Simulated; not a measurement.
An unnamed-code run. Input:

Unnamed-code input:
```yaml
crystal:
  lattice:
    - [1.489338241, -4.540526373, 0.0]
    - [1.489338241, 4.540526373, 0.0]
    - [0.0, 0.0, 4.0810977083]
  atoms:
    - { symbol: Al, position: [0.5923247058, 0.4076752942, 0.25] }
    - { symbol: Ru, position: [0.8641705663, 0.1358294337, 0.25] }
    - { symbol: Al, position: [0.4076752942, 0.5923247058, 0.75] }
    - { symbol: Ru, position: [0.1358294337, 0.8641705663, 0.75] }
kpoints:
  mp_grid: { grid: [14, 14, 10] }
hamiltonian:
  xc: r2scan
  pseudopotentials: { paw: { folder: ./paw }, kind: paw }
scf:
  occupations: { method: gaussian, width: 0.1 }
relax:
  f_tol: 0.002
  max_steps: 60
  cell: { stress_tol: 0.015 }
output: { eigenvalues: true }
```

Output (shortened):

```
Relaxation: its limit of steps is 60 (relax.max_steps)
Pseudopotentials: kind: paw
Pseudopotential: Al, paw, valence charge 3
Pseudopotential: Ru, paw, valence charge 16
Functional definition: r2SCAN
Crystal: 4 atoms, lattice volume = 55.196 Å³
Basis set: ecut = 500 eV, 1399 PW (Γ), exchange–correlation on 144×144×120 points (64 copies of the dense FFT grid, shifted against one another)
Bands: 23, of which v1, the nominal top of the filled ones, is band 19 counted from 1 (18 counted from 0)
Symmetry: 8 space group operations
Space group: Cmcm (ITA 63), of the structure as read, at distance tolerance 3.8e-5 Å
k-points: 342 of 1960
PAW frozen core: Al, regenerated for the run's functional
PAW frozen core: Ru, regenerated for the run's functional
Initial density: superposition of atomic densities (chi_scale 0.1, normalization cell, long waves kept (reshape's long-wave potential 0.00 eV rms))
Initial wavefunctions: pseudopotential atomic-orbital guess
Eigensolver: davidson
Functional: x = r2scan, c = r2scan; τ floored in thin density (d = 2e-4 eV/Å³)
all-band conjugate gradients solve this SCF's bands
SCF 1 converged in 8 iterations: F = -12864.329239 eV  dr2 = 7.79e-9
relax step   1: F+E_penalty+E_count = -12864.32923908 eV  Δ(F+E_penalty+E_count) = +0.000e0 eV  max|allowed force component| = 7.255e-3 eV/Å  Δτ_max = 0.0000 Å  P = -0.005 GPa  Ω = 55.196 Å³  (8 SCF iters, dr2 threshold 1.00e-7 eV, accepted)
density extrapolation: transplant  |δρ|_rms = 5.550e-2 e/Å³  SAD shift = 2.445e-3 e/Å³
Crystal: 4 atoms, lattice volume = 55.196 Å³
Initial density: handed on by an earlier stage of this run
Initial wavefunctions: those handed on with the density
SCF 2 converged in 6 iterations: F = -12864.329250 eV  dr2 = 1.73e-10
relax step   2: F+E_penalty+E_count = -12864.32924994 eV  Δ(F+E_penalty+E_count) = -1.085e-5 eV  max|allowed force component| = 2.488e-3 eV/Å  Δτ_max = 0.0009 Å  P = +0.006 GPa  Ω = 55.196 Å³  energy of the carried Pulay correction = -5.145e-8 eV  (6 SCF …
density extrapolation: transplant  |δρ|_rms = 5.550e-2 e/Å³  SAD shift = 1.884e-4 e/Å³
Crystal: 4 atoms, lattice volume = 55.198 Å³
SCF 3 converged in 4 iterations: F = -12864.329250 eV  dr2 = 4.20e-10
relax step   3: F+E_penalty+E_count = -12864.32924997 eV  Δ(F+E_penalty+E_count) = -3.191e-8 eV  max|allowed force component| = 9.123e-4 eV/Å  Δτ_max = 0.0001 Å  P = -0.001 GPa  Ω = 55.198 Å³  energy of the carried Pulay correction = -5.239e-7 eV  (4 SCF …
Crystal: 4 atoms, lattice volume = 55.198 Å³
Initial wavefunctions: pseudopotential atomic-orbital guess (no wavefunctions were taken with the density)
SCF 4 converged in 5 iterations: F = -12864.329251 eV  dr2 = 8.68e-13
relax step   4: F+E_penalty+E_count = -12864.32925077 eV  Δ(F+E_penalty+E_count) = -8.017e-7 eV  max|allowed force component| = 9.004e-4 eV/Å  Δτ_max = 0.0000 Å  P = -0.001 GPa  Ω = 55.198 Å³  stress off target by 5.53e-3 GPa  SCF on the basis re-selected at …
SCF converged after 5 iterations
Stability not checked: this state was not tested for a lower state beside it, because too few of the mixer's solves of this state at the end of the SCF gave a …
Free energy (F): -12864.329251 eV
Harris-Foulkes:  -12864.329251 eV  (|F-HF|=1.09e-11)
Internal energy: -12864.314474 eV  (E = F + TS)
E sigma→0 (E₀):  -12864.321863 eV
Entropy (-TS):   -0.014776 eV (-3.694 meV/atom)
Fermi energy:    15.423683 eV
--- Per-component energies (eV) ---
  E_band       = -301.650575
  E_kinetic    = 975.293360
  E_local      = -3667.885905  (includes V_loc(G=0)·N_el)
  E_nonlocal   = 851.824352
  E_hartree    = 1324.780705
  E_xc         = -399.686248
  E_vxc        = -546.358416  (∫ρ·V_xc dr)
  E_paw        = -7993.818555  (= ΣΔE_a)
  E_vpaw       = -602.196705  (= ΣTr[D̂ρ^β])
  E_aug_tail   = 0.001295  (compensation charges beyond the density's cutoff)
  E_vtau       = 38.110080  (kinetic-family band-sum trace: ∫τ·v_τ [+ j·A + Jᵃ·Aᵃ] dr)
  E_ewald      = -3954.081357
  E_core_change = -0.742121  (= ΣΔE_core)
  E_smearing   = -0.014776  (= −TS)
  E_closure    = 0.000000  (closes the sum)
  Σ components = -12864.329251   (vs F -12864.329251, Δ=0.00e0)
--- Forces (eV/Å), atoms counted from 1 ---
  atom   1  Al     0.00000000    -0.00090043     0.00000000
  atom   2  Ru     0.00000000     0.00086257     0.00000000
  atom   3  Al     0.00000000     0.00090043     0.00000000
  atom   4  Ru     0.00000000    -0.00086257     0.00000000
  max |Σ_I F_I| component: 0.00e0 eV/Å
--- Stress (GPa, compression-positive) ---
       -0.005535       0.000000       0.000000
        0.000000       0.001183       0.000000
        0.000000       0.000000       0.000917
  P = ⅓ Tr σ = -0.0011 GPa (-0.011 kbar)
  The stress holds the Pulay correction. Without it, at fixed plane waves, as pw.x and ABINIT print it: P = -0.0451 GPa
  The stress includes an estimate of the error left by incomplete SCF convergence (largest component  0.0000 GPa …
--- Band table (eV; the first three rows and the last of 342) ---
  k-point 0: bands = ["-58.7410", "-58.7240", "-28.0882", "-28.0721", "-27.9757", "-27.9659", "-27.8766", "-27.8632", "5.1987", "9.0864", "11.5925", "11.7103", "12.2847", "13.2682", "14.4163", "14.5674", "14.6715", "14.7121", "14.7307", "14.8157", "15.8443", …
  k-point 1: bands = ["-58.7406", "-58.7244", "-28.0852", "-28.0706", "-27.9788", "-27.9689", "-27.8763", "-27.8635", "5.3049", "9.1252", "11.4267", "11.7922", "12.2912", "13.1505", "14.2146", "14.4280", "14.4773", "14.7417", "14.7817", "15.0054", "16.0523", …
  k-point 2: bands = ["-58.7394", "-58.7256", "-28.0765", "-28.0658", "-27.9877", "-27.9774", "-27.8753", "-27.8645", "5.6185", "9.1672", "11.1405", "11.8832", "12.2759", "12.9045", "13.9896", "14.1186", "14.1566", "14.5530", "15.0432", "15.2488", "16.5446", …
  k-point 341: bands = ["-58.7323", "-58.7323", "-28.0992", "-28.0992", "-27.9614", "-27.9614", "-27.8699", "-27.8699", "8.4815", "8.4815", "10.3780", "10.3780", "12.3928", "12.3928", "13.5921", "13.5921", "14.3466", "14.3466", "14.7413", "14.7413", …
  band table: 23 of 23 bands, residual norms ≤ 1.0e-3 eV
--- Relaxed structure (3 steps of the walk, 3 accepted, 1 SCFs on fresh bases) ---
  F+E_penalty+E_count = -12864.32925077 eV   max|allowed force component| = 9.004e-4 eV/Å   (the final SCF, on the basis selected at the relaxed cell)
to start a new deck from the relaxed geometry:
  cell:  # Å, volume = 55.1978 Å³
    - [1.4893158234437973, -4.540301805017445, 0.0]
    - [1.4893158234437973, 4.540301805017445, 0.0]
    - [0.0, 0.0, 4.081502377992097]
  atoms:
    - { symbol: Al, position: [0.5924186685665329, 0.40758133143346703, 0.25] }
    - { symbol: Ru, position: [0.8642651933417251, 0.1357348066582748, 0.25] }
    - { symbol: Al, position: [0.40758133143346703, 0.5924186685665329, 0.7500000000000001] }
    - { symbol: Ru, position: [0.1357348066582748, 0.8642651933417251, 0.7500000000000001] }
```

Cost: roughly 4 core-minutes on shared cores.

The start of the workflow was typed in or built on a structure type; neither database checked (COD, Materials Project) lists it. COD files the formula under space group No. 221, so this cell is another polymorph or a model. Its standing as an ambient phase is unchecked. The r²SCAN relaxation kept the symmetry of its start; its stability against distortions is not shown here. The run is not spin-polarised. Scalar-relativistic: spin–orbit coupling is off unless named, which matters more the heavier the elements.

Potentials: the earlier of the program's two PAW sets. The files were generated under PBE; for other functionals the program regenerates the frozen cores, and for LDA and PBEsol the local potential too.

The unnamed code is a plane-wave DFT program.
